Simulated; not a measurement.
Cu3PdN, first-principles data

Cu3PdN:
```
CELL_PARAMETERS angstrom
      3.81984     0.00000     0.00000
      0.00000     3.81984     0.00000
      0.00000     0.00000     3.81984
ATOMIC_POSITIONS crystal
  Cu 0.50000 0.00000 0.00000
  Cu 0.00000 0.50000 0.00000
  Cu 0.00000 0.00000 0.50000
  Pd 0.50000 0.50000 0.50000
  N  0.00000 0.00000 0.00000
```

Space group Pm-3m (No. 221), anti-perovskite; conventional cell a = 3.8198 Å, b = 3.8198 Å, c = 3.8198 Å, α = 90.00°, β = 90.00°, γ = 90.00°.

Method: PBEsol in a plane-wave PAW code. Geometry: relaxed at this level of theory. Other levels are named where they apply.

**Cell and energy**

* **Volume per atom**: 11.15 Å³
* **Density**: 9.27 g/cm³
* **Formation energy from the elements (no fitted shifts)**: 0.065 eV/atom

**Electronic structure**

- Electronic character = metallic (no gap)
- Density of states at the Fermi level = 0.04 states/eV per atom (mean over ±0.08 eV)
- Gap with spin–orbit coupling = none (metallic)

**Mechanics**

- Bulk modulus (Birch–Murnaghan fit) = 192 GPa
- Pressure derivative B′ = 5.1
- Elastic constants (relaxed ions, GPa) = C11 = 318, C12 = 129, C44 = 57.4
- Mechanical stability = stable (all eigenvalues of C positive)
- Hill bulk and shear moduli = 192 and 70.1 GPa
- Young's modulus = 187 GPa
- Poisson's ratio = 0.34
- Debye temperature from the elastic constants = 411 K

**Phonons**

- Highest zone-centre frequency = 620 cm⁻¹
- Zone-centre stability = no imaginary mode at Γ

The first step of the workflow began from a Materials Project structure, measured or hypothetical; the Crystallography Open Database copy checked does not list it. Whether it is the stable phase at ambient conditions was not checked. The cell was relaxed with PBEsol under the symmetry of its start. No spin polarisation was allowed. A small band overlap can be real or an error of a semilocal functional. As this level gives no gap, shear constants depend on the k-mesh and smearing (Fermi–Dirac, 0.1 eV here). As this level gives no gap, phonon frequencies hold no LO–TO term and depend on the k-mesh and smearing (Fermi–Dirac, 0.1 eV here). The references are the lowest solids computed at this level, not always the standard phases (solids in place of the gases). Spin–orbit coupling is left out wherever it is not named.

Potentials: the later of the program's two PAW sets.
